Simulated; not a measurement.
According to r²SCAN (plane waves, PAW), Co in the dhcp (α-La type) structure (P6_3/mmc) relaxes to a = 2.473 Å, c = 8.073 Å. Co on 2a has 12 nearest neighbours from 2.47 Å (cuboctahedral); Co on 2c has 12 nearest neighbours from 2.47 Å (anticuboctahedral).

Electronic character: metallic (no gap). The magnetic state found is ferromagnetic.

The first step of the workflow began from a Materials Project structure, measured or hypothetical. Its sites differ from those of the usual phase in this space group: another stacking or structure type. The cell was relaxed with r²SCAN under the symmetry of its start; whether a distortion lowers the energy is not shown. Spin order of the final state: ferromagnetic, chosen from 3 collinear starts compared on coarse meshes (ties went to the first, and starts can fall back to one state), not a proven ground state. Other orbital occupations within this spin state were not tried. For itinerant 3d metals, meta-GGAs of the SCAN family and hybrids are commonly reported to give too large moments. Axis ratios of metals converge slowly with the k-mesh, so a and c are less sure than the volume.

Potentials: the later of the program's two PAW sets.
